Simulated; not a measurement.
This cell of CdTe (rock salt) is off equilibrium:

```
CELL_PARAMETERS angstrom
      0.00000     3.04095     3.04095
      3.04095     0.00000     3.04095
      3.04095     3.04095     0.00000
ATOMIC_POSITIONS crystal
  Cd 0.50000 0.50000 0.50000
  Te 0.00000 0.00000 0.00000
```

Calculation: PBE-D3(BJ) (plane waves to 420 eV, PAW, scalar-relativistic). k mesh 13×13×13 (Γ-centred), Fermi-Dirac smearing 0.05 eV. The energy includes the smearing's −TS. Compression counts positive. CdTe was relaxed with its symmetry unable to fall. Spin-orbit coupling is left out, though Te is heavy. The relaxation of CdTe began in Pnma and ended in this group. This is one of several known forms of CdTe; the measured ambient cells at hand have space group No. 216.

Question: Give the stress tensor in GPa and the pressure.

Answer: 
```
   -1.5      0.0      0.0
    0.0     -1.5      0.0
    0.0      0.0     -1.5
```
The pressure, a third of the trace, is -1.5 GPa.

Question: It is the relaxed cell scaled evenly to V/V₀ = 1.030, atoms relaxed where free. What is its energy relative to the relaxed cell?

Answer: 4 meV/atom.

(Under strain, the slope of the energy per volume gives the stress and its curvature an elastic modulus.)
